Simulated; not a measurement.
An input:

Input:
```yaml
crystal:
  lattice:
    - [0.0, 2.8638307364, 2.8638307364]
    - [2.8638307364, 0.0, 2.8638307364]
    - [2.8638307364, 2.8638307364, 0.0]
  atoms:
    - { symbol: Al, position: [0.0, 0.0, 0.0] }
    - { symbol: As, position: [0.75, 0.75, 0.75] }
kpoints:
  mp_grid: { grid: [8, 8, 8] }
basis: { xc_grid: 2 }
hamiltonian:
  xc: pbe
  pseudopotentials: { paw: { folder: ./paw }, kind: paw }
scf:
  occupations: { method: gaussian, width: 0.01 }
relax:
  f_tol: 0.01
  max_steps: 60
  cell: { stress_tol: 0.008 }
output: { eigenvalues: true }
```

Task: How many symmetry operations and irreducible k-points will the run report?

Result: 24 operations, 29 of 512 k-points.

Task: With a cutoff of 420 eV, how many plane waves at Γ?

Result: 941.

It took around 8 core-seconds (rough) on shared server cores.

Space group F-43m (zinc blende). The cell was relaxed with PBE under the symmetry of its start.

Potentials: the earlier of the program's two PAW sets.

The program is a plane-wave DFT code.
